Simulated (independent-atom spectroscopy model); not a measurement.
CeAlRh: ion backscattering

Material: CeAlRh, density 7.545 g/cm³ (from a DFT-relaxed cell). Simulated ion backscattering from a thin film (Rutherford cross sections with L'Ecuyer screening, mean atomic weights, no energy loss or resonances); ideal resolution, and atoms about as light as the ion give no peak.

Input settings:

```yaml
task: "rbs"
elements: ["Ce", "Al", "Rh"]
counts: [1, 1, 1]
density: 7.545   # g/cm^3
ion: "He"
ion_energy: 2.3   # MeV
scattering_angle: 165   # deg
```

Conditions: 2.3 MeV ⁴He ions, scattering angle 165°.

```csv
energy (keV),assignment,relative intensity,kinematic factor,cross section (b/sr)
1278,Al,4.9,0.5556,0.164
1974,Rh,60.3,0.8581,2.03
2056,Ce,100.0,0.8937,3.37
```

Problem. How do the shares of the listed intensity compare with the atomic fractions?

Solution. Ce: 60.6 % of the intensity, 33.3 % of the atoms; Rh: 36.5 % of the intensity, 33.3 % of the atoms; Al: 2.9 % of the intensity, 33.3 % of the atoms. The Rutherford cross section grows roughly as Z².
